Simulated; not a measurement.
A starting guess for V:

```
CELL_PARAMETERS angstrom
     -1.51000     1.51000     1.51000
      1.51000    -1.51000     1.51000
      1.51000     1.51000    -1.51000
ATOMIC_POSITIONS crystal
  V  0.00000 0.00000 0.00000
```
Starting moments (μB, in the order of the atoms V): 2.0.

What pressure does the unnamed program at the PBE+D3(BJ) level (PAW) find here?

-12.3 GPa.

Cell and atoms are relaxed under the start's symmetry. What changes?

The volume shrinks by 6.8 % and the energy changes by -38 meV/atom; space group Im-3m. Structure at the end of this first relaxation, on a 15×15×15 k-mesh:
```
CELL_PARAMETERS angstrom
     -1.47511     1.47511     1.47511
      1.47511    -1.47511     1.47511
      1.47511     1.47511    -1.47511
ATOMIC_POSITIONS crystal
  V  0.00000 0.00000 0.00000
```

Symmetry was held in the PBE+D3(BJ) relaxation. The workflow began spin-polarised and lost its moments. The pairwise dispersion correction was not fitted to metals.

Potentials: the earlier of the program's two PAW sets.
